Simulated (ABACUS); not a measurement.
Set-up for a self-consistent single point of GaAs (F-43m, 2 atoms in the cell; from Materials Project mp-2534).

```xyz
2
Lattice="0.0000 2.8751 2.8751 2.8751 0.0000 2.8751 2.8751 2.8751 0.0000" Properties=species:S:1:pos:R:3 pbc="T T T"
Ga     0.0000     0.0000     0.0000
As     1.4375     1.4375     1.4375
```

Method: PBE-D2, numerical atomic orbitals DZP (confined pseudo-atomic orbitals with Gaussian additions; energy shift 0.003 Ry), PseudoDojo 0.5 standard norm-conserving PBE (tails mended) pseudopotentials run with ABACUS.

ABACUS settings:

- basis: DZP numerical atomic orbitals, energy shift 0.003 Ry
- KPT: Gamma 10 10 10 0 0 0
- basis_type: lcao
- ecutwfc: 100 Ry
- smearing_method: fd
- smearing_sigma: 0.00734986 Ry
- vdw_method: d2
- potentials: PseudoDojo 0.5 standard norm-conserving PBE (tails mended)
- symmetry: 1
- ks_solver: genelpa
- scf_nmax: 100
- scf_thr: 1.0e-07
- mixing_type: pulay
- mixing_beta: 0.7

Results:

```
Item                                                      Value
------------------------------------------------  -------------
Number of valence electrons                                  28
Number of bands                                              24
Number of k-points after the program's reduction             47
Size of the basis                                            50
Number of SCF iterations                                      9
Free energy E − TS                                -4968.2674 eV
Fermi level (on the code's own zero)                    8.40 eV
Pressure                                              -2.83 GPa
Dispersion energy                                     -0.608 eV
```

Stress (GPa, positive for compression):
```
-2.83   0.00   0.00
 0.00  -2.83   0.00
 0.00   0.00  -2.83
```

For comparison: a first run (DFT, PBE, numerical atomic orbitals DZP (confined pseudo-atomic orbitals with Gaussian additions; energy shift 0.003 Ry), PseudoDojo 0.5 standard norm-conserving PBE (tails mended) pseudopotentials) was changed to give this one (vdw_method: default → d2), and from it to this one the pressure goes from 0.87 to -2.83 GPa.

The atom-centred basis is finite, which shifts total energies and pressures against plane waves. The structure comes from a collection of computed structures, made at another level of theory; the collection holds predicted forms beside known ones.

Cost on one core: roughly 40 core-seconds.

The atomic orbitals were generated for these runs; they are not ABACUS's published sets and were checked against plane waves on a few crystals only.

“Tails mended”: in these copies of the files the far tail of each local potential was reset to the Coulomb form.
